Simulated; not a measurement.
## How far is this BeP2 from the hull?

These are results of an electronic-structure code, DFT PBE, scalar-relativistic, plane waves, PAW, not measurements. Settings: cutoff 420 eV, Γ-centred meshes spaced at most about 0.3 Å⁻¹, and about 0.25 Å⁻¹ or finer for metals (2π included), Gaussian smearing. No spin polarisation.

Energies over the elements count from the elements' standard structures at the same level, with no fitted energy shifts. The references include black phosphorus.

These are static total energies at zero pressure. The reference form of P is held partly by dispersion forces, which this level lacks.

The competitors are the elements and 2 reference phases of this chemical system (from databases or known types: Be3P2, BeP2), relaxed at the same level; other known phases may be missing.

The candidate was reached from: Ag2O type (Pn-3m).

```cif
data_structure
_symmetry_space_group_name_H-M 'Pn-3m:1'
_symmetry_Int_Tables_number 224
_cell_length_a 4.6926
_cell_length_b 4.6926
_cell_length_c 4.6926
_cell_angle_alpha 90.000
_cell_angle_beta 90.000
_cell_angle_gamma 90.000
_cell_volume 103.34
loop_
_atom_site_label
_atom_site_type_symbol
_atom_site_symmetry_multiplicity
_atom_site_Wyckoff_symbol
_atom_site_fract_x
_atom_site_fract_y
_atom_site_fract_z
_atom_site_occupancy
Be1 Be 2 a 0.00000 0.00000 0.00000 1
P1 P 4 c 0.75000 0.75000 0.75000 1
```

Task: Where does it stand against these competitors?

Result: Not the lowest form: another structure of the same formula lies lower. Its formation energy is 0.708 eV/atom. The lowest competing phase at this composition is this:

```
phase    space group             source  share of atoms  ΔE_f (eV/atom)
 BeP2  C2/c (No. 15)  Materials Project          1.0000          -0.350
```

The candidate lies 1.06 eV/atom above this phase. The candidate matches no cell in the subsets of the Crystallography Open Database and the Materials Project at hand. The margin is far too high for a likely synthesis. It has the anti-cuprite type.
